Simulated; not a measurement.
Crystals of one structure type (zinc blende), relaxed and computed with plane-wave PAW PBE.

```csv
crystal,a (Å),gap (eV),ΔH_f (eV/atom)
GaN,4.548,1.54,-0.43
GaP,5.506,1.58,-0.43
GaAs,5.745,0.16,-0.35
GaSb,6.214,none,-0.17
```

All cells were relaxed under the symmetry of their starts (and spin orders); stability against distortions was not tested throughout. Spin–orbit coupling is left out wherever it is not named.

Potentials: the later of the program's two PAW sets.

Formation energies count from the lowest solids of the elements computed at the same level, not from gases.
